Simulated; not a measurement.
# Is this Ga₃B₂Sb₅ stable against decomposition?

Method: DFT PBE, scalar-relativistic, plane waves, PAW. All cells share a 420 eV cutoff and Γ-centred k meshes spaced at most about 0.3 Å⁻¹ (about 0.25 or finer for metals, 2π included). No spin polarisation.

Energies over the elements count from the elements' standard structures at the same level, with no fitted energy shifts.

These are static total energies at zero pressure. Spin–orbit coupling, which can matter for Sb, is left out.

The competitors are the elements and 3 reference phases of this chemical system (from databases or known types: Ga3Sb, GaSb, GaSb3), relaxed at the same level; other known phases may be missing.

The candidate was reached from: Ga and B ordered on zinc blende sites.

Space group I-4m2 (No. 119). a = 4.091 Å, b = 4.091 Å, c = 29.762 Å, α = 90.00°, β = 90.00°, γ = 90.00°
```
atom  site  symmetry       x       y       z
  Ga    4e      2mm. 0.5000  0.5000  0.3050
  Ga    2a      -4m2  0.0000  0.0000  0.0000
   B    4e      2mm. 0.0000  0.0000  0.4026
  Sb    4f      2mm. 0.5000  0.0000  0.3606
  Sb    4f      2mm. 0.0000  0.5000  0.4447
  Sb    2c      -4m2  0.0000  0.5000  0.2500
```

Task: Is it stable, and against what?

Result: Not stable. Its formation energy is 0.192 eV/atom. The lowest competing mixture at this composition is this:

```csv
phase,space group,source,share of atoms,ΔE_f (eV/atom)
B,-,element,0.2000,0.000
Sb,-,element,0.2000,-0.0015
GaSb,F-43m (No. 216),COD,0.6000,-0.166
```

The lowest database cell of Sb (-0.0015) lies slightly below the reference, hence the non-zero entry.

The mixture lies at -0.100 eV/atom, and the candidate lies 0.29 eV/atom above it. The candidate matches no cell in the subsets of the Crystallography Open Database and the Materials Project at hand. The margin is far too high for a likely synthesis.
